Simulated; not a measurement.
A: TiC (rock salt), a = 4.333 Å, b = 4.333 Å, c = 4.333 Å, α = 90.00°, β = 90.00°, γ = 90.00°
B: SrIr$_{2}$ (cubic Laves, MgCu2 type), a = 7.7459 Å, b = 7.7459 Å, c = 7.7459 Å, α = 90.00°, β = 90.00°, γ = 90.00°
C: BP (zinc blende), a = 4.5484 Å, b = 4.5484 Å, c = 4.5484 Å, α = 90.00°, β = 90.00°, γ = 90.00°
D: CdS (zinc blende), a = b = c = 5.9266 Å, α = β = γ = 90.00°

Scan: energy over volume and axial ratio (atoms clamped). One method and one kind of scan serve all of them; meshes and ranges differ. All were relaxed with their symmetry unable to fall. Spin-orbit coupling is left out. SrIr2 is run without spin polarisation. TiC is run without spin polarisation.

Task: Rank these by shear modulus C′ = (C11 − C12)/2 (fitted) (highest first), as PBE (plane waves to 420 eV, PAW, scalar-relativistic) gives it.

Result: A (194 GPa), C (133 GPa), B (45 GPa), D (10 GPa)

(A scan under strain: stresses follow from slopes of the energy per volume, elastic moduli from its curvatures.)
